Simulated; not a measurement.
## OsCl3: relaxation

Run with:

```bash
dft run input.yaml --threads 1 --pin off --max-ram 2560MiB --backend cpu --events-out ev --progress --plain --runs-dir out
```

Input:

```yaml
crystal:
  lattice:
    - [5.841789, 0.0, 0.0]
    - [0.0, 5.841789, 0.0]
    - [0.0, 0.0, 5.841789]
  atoms:
    - { symbol: Cl, position: [0.25, 0.0, 0.5] }
    - { symbol: Cl, position: [0.5, 0.75, 0.0] }
    - { symbol: Cl, position: [0.75, 0.0, 0.5] }
    - { symbol: Cl, position: [0.5, 0.25, 0.0] }
    - { symbol: Cl, position: [0.0, 0.5, 0.75] }
    - { symbol: Cl, position: [0.0, 0.5, 0.25] }
    - { symbol: Os, position: [0.0, 0.0, 0.0] }
    - { symbol: Os, position: [0.5, 0.5, 0.5] }
  symmetry: { tolerance: 0.0003 }
kpoints:
  mp_grid: { grid: [3, 3, 3], shift: [0, 0, 0] }
magnetization:
  spin_polarized: false
scf:
  occupations: { method: fermi_dirac }
hamiltonian:
  pseudopotentials: { kind: paw }
  xc: pbe
  dispersion: d3bjatm
basis:
  ecutwfc: "500 eV"
output:
  forces: true
  stress: true
  eigenvalues: true
relax:
  max_steps: 40
  cell: {}
```

Origin of the cell: a known structure type with other elements, at an estimated volume, so it need not be a known compound.

The smearing width isn't typed, so it takes its default of 0.1 eV.

Output (shortened):

```
Pseudopotentials: kind: paw
Pseudopotential: Cl, paw, valence charge 7, recommended cutoff 420 eV (normal), Cl.paw
Pseudopotential: Os, paw, valence charge 16, recommended cutoff 420 eV (normal), Os.paw
Functional definition: PBE
  exchange = pbe_x(kappa = kappa, mu = beta*pi^2/3)
  correlation = pbe_c(beta = beta)
Crystal: 8 atoms, lattice volume = 199.360 Å³
Basis set: ecut = 500 eV, 5041 PW (Γ), exchange–correlation on 90×90×90 points (8 copies of the dense FFT grid, shifted against one another)
Bands: 45, of which v1, the nominal top of the filled ones, is band 37 counted from 1 (36 counted from 0)
Symmetry: 48 space group operations
Space group: Pm-3n (ITA 223), of the structure as read, at distance tolerance 1.8e-3 Å
k-points: 4 of 27
[… 4 lines left out …]
Initial density: superposition of atomic densities (neutral atoms: chi_scale 0, normalization atom), corrected by the library's trained network
Functional: x = pbe(κ = 0.804, μ = 0.219515), c = pbe(β = 0.066725)
SCF iter   1: F=—  HF=-29234.545393 eV  Δρ=3.69e-3  dr2=7.08e-2
SCF iter   2: F=—  HF=-29234.545085 eV  Δρ=1.87e-3  dr2=1.86e-2
SCF iter   3: F=—  HF=-29234.545075 eV  Δρ=3.84e-4  dr2=4.98e-4
SCF iter   4: F=—  HF=-29234.545152 eV  Δρ=3.79e-5  dr2=2.24e-6
SCF iter   5: F=—  HF=-29234.545020 eV  Δρ=1.25e-5  dr2=4.45e-7
SCF iter   6: F=-29234.545021 eV  HF=-29234.545021 eV  Δρ=2.79e-6  dr2=3.47e-8
relax step   1: F+E_penalty+E_count = -29234.545021 eV  Δ(F+E_penalty+E_count) = +0.000e0 eV  max|allowed force component| = 5.078e-17 eV/Å  Δτ_max = 0.0000 Å  P = -11.250 GPa  Ω = 199.360 Å³ […]
relax step   2: F+E_penalty+E_count = -29236.367914 eV  Δ(F+E_penalty+E_count) = -1.823e0 eV  max|allowed force component| = 1.434e-16 eV/Å  Δτ_max = 0.0000 Å  P = -9.191 GPa  Ω = 171.602 Å³ […]
WARN: dispersion: an atom stands within reach of a switch of its C6 between two reference coordination numbers of its element: through that C6 alone, e_disp changes by 0.025 eV or more while […]
relax step   3: F+E_penalty+E_count = -29237.368159 eV  Δ(F+E_penalty+E_count) = -1.000e0 eV  max|allowed force component| = 8.674e-17 eV/Å  Δτ_max = 0.0000 Å  P = -2.329 GPa  Ω = 146.446 Å³ […]
WARN: dispersion: an atom stands within reach of a switch of its C6 between two reference coordination numbers of its element: through that C6 alone, e_disp changes by 0.025 eV or more while […]
[… 4 lines left out …]
relax step   6: F+E_penalty+E_count = -29237.404333 eV  Δ(F+E_penalty+E_count) = -2.511e-2 eV  max|allowed force component| = 1.327e-16 eV/Å  Δτ_max = 0.0000 Å  P = +0.161 GPa  Ω = 141.384 Å³ […]
WARN: dispersion: an atom stands within reach of a switch of its C6 between two reference coordination numbers of its element: through that C6 alone, e_disp changes by 0.025 eV or more while […]
relax step   7: F+E_penalty+E_count = -29237.404441 eV  Δ(F+E_penalty+E_count) = -1.075e-4 eV  max|allowed force component| = 5.522e-17 eV/Å  Δτ_max = 0.0000 Å  P = -0.026 GPa  Ω = 141.697 Å³ […]
WARN: dispersion: an atom stands within reach of a switch of its C6 between two reference coordination numbers of its element: through that C6 alone, e_disp changes by 0.025 eV or more while […]
relax step   8: F+E_penalty+E_count = -29237.403440 eV  Δ(F+E_penalty+E_count) = +1.001e-3 eV  max|allowed force component| = 1.021e-16 eV/Å  Δτ_max = 0.0000 Å  P = -0.032 GPa  Ω = 141.697 Å³  stress off target by 3.24e-2 GPa […]
SCF 8 converged in 9 iterations: F = -29237.403440 eV  dr2 = 2.26e-17
basis re-selected at this cell: Δ(F+E_penalty+E_count) = +1.001e-3 eV, ΔP = -0.006 GPa vs the last step (what re-selecting the basis moved, of the pressure what is left beyond the Pulay corre […]
SCF converged after 9 iterations
Free energy (F): -29237.403440 eV
Harris-Foulkes:  -29237.403440 eV  (|F-HF|=7.28e-12)
Internal energy: -29236.857794 eV  (E = F + TS)
E sigma→0 (E₀):  -29237.130617 eV
Entropy (-TS):   -0.545646 eV (-68.206 meV/atom)
Fermi energy:    10.559578 eV
--- Per-component energies (eV) ---
  E_band       = -456.196128
  E_kinetic    = 2100.819569
  E_local      = -3796.223915  (includes V_loc(G=0)·N_el)
  E_nonlocal   = 165.652665
  E_hartree    = 1380.537782
  E_xc         = -1168.570394
  E_vxc        = -1289.983470  (∫ρ·V_xc dr)
  E_paw        = -21976.557726  (= ΣΔE_a)
  E_vpaw       = -397.536552  (= ΣTr[D̂ρ^β])
  E_aug_tail   = 0.000012  (compensation charges beyond the density's cutoff)
  E_ewald      = -5939.814116
  E_disp       = -2.701672  (pairwise vdW)
  E_smearing   = -0.545646  (= −TS)
  Σ components = -29237.403440   (vs F -29237.403440, Δ=0.00e0)
--- Forces (eV/Å), atoms counted from 1 ---
  atom   1  Cl    -0.000000     0.000000     0.000000
  atom   2  Cl    -0.000000    -0.000000     0.000000
  atom   3  Cl     0.000000    -0.000000    -0.000000
  atom   4  Cl     0.000000     0.000000    -0.000000
  atom   5  Cl    -0.000000     0.000000    -0.000000
  atom   6  Cl     0.000000    -0.000000     0.000000
  atom   7  Os     0.000000    -0.000000    -0.000000
  atom   8  Os    -0.000000     0.000000     0.000000
  max |Σ_I F_I| component: 2.89e-17 eV/Å
--- Stress (GPa, compression-positive) ---
       -0.032443       0.000000      -0.000000
        0.000000      -0.032443       0.000000
       -0.000000       0.000000      -0.032443
  P = ⅓ Tr σ = -0.0324 GPa (-0.324 kbar)
--- Relaxed structure (7 steps of the walk, 6 accepted, 1 SCFs on fresh bases) ---
  F+E_penalty+E_count = -29237.403440 eV   max|allowed force component| = 1.021e-16 eV/Å   (the final SCF, on the basis selected at the relaxed cell)
  cell:  # Å, volume = 141.6966 Å³
    - [5.213385, 0.0, 0.0]
    - [0.0, 5.213385, 0.0]
    - [0.0, 0.0, 5.213385]
  atoms:
    - { symbol: Cl, position: [0.25, 0.0, 0.5] }
    - { symbol: Cl, position: [0.5, 0.750000, 0.0] }
    - { symbol: Cl, position: [0.750000, 0.0, 0.5] }
    - { symbol: Cl, position: [0.5, 0.25, 0.0] }
    - { symbol: Cl, position: [0.0, 0.5, 0.750000] }
    - { symbol: Cl, position: [0.0, 0.5, 0.25] }
    - { symbol: Os, position: [0.0, 0.0, 0.0] }
    - { symbol: Os, position: [0.5, 0.5, 0.5] }
```

Caveats: no moments, though an odd count or open d shells may carry them; no spin-orbit coupling, though heavy elements are present; the k mesh is coarse if the cell is a metal; the relaxation held the start's symmetry, so the end may be a saddle point; the relaxed geometry lies near a switch of the dispersion coefficients.

The run took 26 s on 1 thread of Arm Neoverse V2, with other jobs on the host, peak memory 0.44 GiB, from the program's own first density.
